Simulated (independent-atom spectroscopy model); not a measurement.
Model calculation of the angle-resolved photoelectron peak ratio of a uniform film on a substrate, with effective attenuation lengths from TPP-2M inelastic mean free paths (nominal band gaps) corrected for elastic scattering by the single-scattering albedo, Dirac-Hartree-Slater cross sections, magic-angle geometry in the dipole approximation. Angles are from the surface normal. Film AlN (3.11 g/cm³) on MgO (3.58 g/cm³), photon energy 1486.7 eV, peaks N 1s (film) and Mg 1s (substrate).

Attenuation lengths: 2.29 nm for the film peak in the film, 0.554 nm for the substrate peak in the film and 0.545 nm in the substrate.

Problem. The model is R = R∞·[1 − exp(−d/(L_f cos θ))]/exp(−d/(L_s cos θ)), with L_f and L_s the lengths of the film and substrate peaks in the film, and R∞ = 0.5630 the ratio of the two bulk signals. How thick is the film?

| emission angle (°) | film/substrate ratio |
| --- | --- |
| 0 | 7.88 |
| 10 | 8.37 |
| 20 | 10.1 |
| 30 | 14.3 |
| 40 | 25.0 |
| 45 | 37.3 |
| 50 | 62.1 |
| 55 | 121 |

Solution. d = 1.8 nm. At normal emission 1 − exp(−d/L_f) = 0.545 and exp(−d/L_s) = 0.0389, which gives R ≈ 7.88.
